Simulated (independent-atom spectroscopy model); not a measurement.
MnIn₂Se₄: ion backscattering

Material: MnIn₂Se₄, density 4.838 g/cm³ (from a DFT-relaxed cell). Calculated for a thin film: kinematic factor at the mean atomic weight, Rutherford cross section in the laboratory frame with L'Ecuyer screening, area = atoms × cross section. Energy loss, isotope splitting and nuclear resonances are left out, resolution is ideal, and atoms about as light as the ion give no peak.

Input settings:

```yaml
task: "rbs"
elements: ["Mn", "In", "Se"]
counts: [1, 2, 4]
density: 4.838   # g/cm^3
ion: "He"
ion_energy: 1.0   # MeV
scattering_angle: 160   # deg
```

Conditions: 1 MeV ⁴He ions, scattering angle 160°.

```
energy (keV)  assignment  relative intensity  kinematic factor  cross section (b/sr)
         753          Mn                13.1            0.7534                  3.38
         821          Se                96.7            0.8214                  6.27
         873          In               100.0            0.8735                  13.0
```

Q: How do the shares of the listed intensity compare with the atomic fractions?

A: In: 47.7 % of the intensity, 28.6 % of the atoms; Se: 46.1 % of the intensity, 57.1 % of the atoms; Mn: 6.2 % of the intensity, 14.3 % of the atoms. The Rutherford cross section grows roughly as Z².
